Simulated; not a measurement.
Data:

Rb2LiInCl6:
```yaml
crystal:
  lattice:
    - [0.00000, 5.04578, 5.04578]
    - [5.04578, 0.00000, 5.04578]
    - [5.04578, 5.04578, 0.00000]
  atoms:
    - { symbol: Rb, position: [0.75000, 0.75000, 0.75000] }
    - { symbol: Rb, position: [0.25000, 0.25000, 0.25000] }
    - { symbol: Li, position: [0.50000, 0.50000, 0.50000] }
    - { symbol: In, position: [0.00000, 0.00000, 0.00000] }
    - { symbol: Cl, position: [0.75126, 0.24874, 0.24874] }
    - { symbol: Cl, position: [0.24874, 0.75126, 0.75126] }
    - { symbol: Cl, position: [0.24874, 0.75126, 0.24874] }
    - { symbol: Cl, position: [0.75126, 0.24874, 0.75126] }
    - { symbol: Cl, position: [0.24874, 0.24874, 0.75126] }
    - { symbol: Cl, position: [0.75126, 0.75126, 0.24874] }
```

This is the PBEsol-relaxed structure.

Task: All from PBEsol in a plane-wave PAW code, unless another level is named. Predict the Bader charges.

Result: Rb +0.87, Li +0.90, In +1.60, Cl -0.71 e.

Task: Next, the Born charges (a third of the trace)?

Result: Rb +1.29, Li +1.47, In +3.12, Cl -1.19 e.

Task: What about the electronic dielectric constant ε∞ (DFPT)?

Result: 3.08.

Space group Fm-3m. The workflow started from a Materials Project entry (that database holds measured and hypothetical structures alike); the Crystallography Open Database copy checked does not list it. Whether it is the stable phase at ambient conditions was not checked. Symmetry was held in the PBEsol relaxation; whether a distortion lowers the energy is not shown. Spin–orbit coupling is left out wherever it is not named.

Potentials: the later of the program's two PAW sets.
